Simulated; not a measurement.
## Polymorphs and borrowed structures of SrSnI4

SrSnI4 was placed in 6 structures, borrowed from other compounds or built from prototypes, and relaxed with PBEsol and then r2SCAN+rVV10 in a plane-wave code, symmetry kept. Energies are static, from a final single point; gaps are the least over its mesh and special points. No spin polarisation and no zero-point or thermal terms; whether a cell exists isn't addressed.

```
                start  ends in  volume (Å³/atom)  energy, r2SCAN+rVV10 (meV/atom)  gap, r2SCAN+rVV10 (eV)  shaken (PBEsol)
RbAlF4 type (No. 123)   P4/mmm             55.02                              667                   metal    falls 567 meV
   VBO4 type (No. 82)      I-4             40.64                              102                    1.68    falls 106 meV
 AlSbO4 type (No. 65)     Cmmm             45.72                                0                    2.43      falls 9 meV
   WOF4 type (No. 79)       I4             37.97                               72                    1.75     falls 68 meV
  InPS4 type (No. 82)      I-4             40.65                              102                    1.68    falls 106 meV
   BPS4 type (No. 23)     I222             38.62                               73                    1.80     falls 68 meV
```
Energies count from the lowest cell; the last column tells what a randomly displaced small cell does when relaxed without symmetry, which tests only the distortions that fit it.

Of the symmetric cells the lowest is the one started from AlSbO4 type (No. 65), which ends in Cmmm (No. 65), 72 meV an atom below the next (WOF4 type (No. 79)). With PBEsol some shaken cells land within 15 meV an atom of the lowest symmetric one. Other structures, not tried here, could lie lower.

The start from InPS4 type (No. 82) relaxes into the same structure as VBO4 type (No. 82). The cells shaken are PBEsol's, whose volumes can differ from those tabled by ten per cent. The falls are PBEsol's, in meV an atom on the shaken cell's own mesh; a cell that falls isn't a minimum, and its place in the table may change once it distorts.

The cells in order of energy (the first three):
- AlSbO4 type (No. 65): Cmmm, 45.72 Å³ an atom. Sr is surrounded by 6 I at 3.25–3.27 Å; Sn is surrounded by 6 I at 3.16–3.18 Å; I is surrounded by 1 Sn at 3.16 Å and 2 Sr at 3.25 Å; I is surrounded by 2 Sn at 3.18 Å and 1 Sr at 3.27 Å.
- WOF4 type (No. 79): I4, 37.97 Å³ an atom. Sr is surrounded by 8 I at 3.36–3.49 Å; Sn is surrounded by 8 I at 3.15–3.70 Å; I is surrounded by 2 Sn at 3.15–3.70 Å and 2 Sr at 3.36–3.49 Å.
- BPS4 type (No. 23): I222, 38.62 Å³ an atom. Sr is surrounded by 8 I at 3.37–3.51 Å; Sn is surrounded by 8 I at 3.15–3.70 Å; I is surrounded by 2 Sn at 3.15–3.70 Å and 2 Sr at 3.37–3.51 Å.

The lowest symmetric cell:
```
CELL_PARAMETERS angstrom
5.34333 -5.35179 0.00000
5.34333 5.35179 0.00000
0.00000 0.00000 4.79599
ATOMIC_POSITIONS crystal
Sr 0.50000 0.50000 0.50000
Sn 0.00000 0.00000 0.00000
I 0.70473 0.70473 0.00000
I 0.80507 0.19493 0.50000
I 0.19493 0.80507 0.50000
I 0.29527 0.29527 0.00000
```

Spin-orbit coupling is left out, which matters wherever the heavy atoms make up the band edges.

Wall-clock times with 6 atoms in the input: r2SCAN+rVV10 single point (6 runs), 52 s to 1.7 min each; r2SCAN+rVV10 relaxation (6 runs), 1.9 to 4.5 min each; PBEsol relaxation (12 runs), 52 s to 16 min each. They ran on 2 threads of various Arm Neoverse processors. Launch command: `dft run input.yaml --threads 2 --pin off --max-ram 2211MiB --backend cpu --events-out ev --progress --plain --runs-dir out`. This isn't a like-for-like benchmark. The hosts were shared, so the times are rough. The program was a development build.
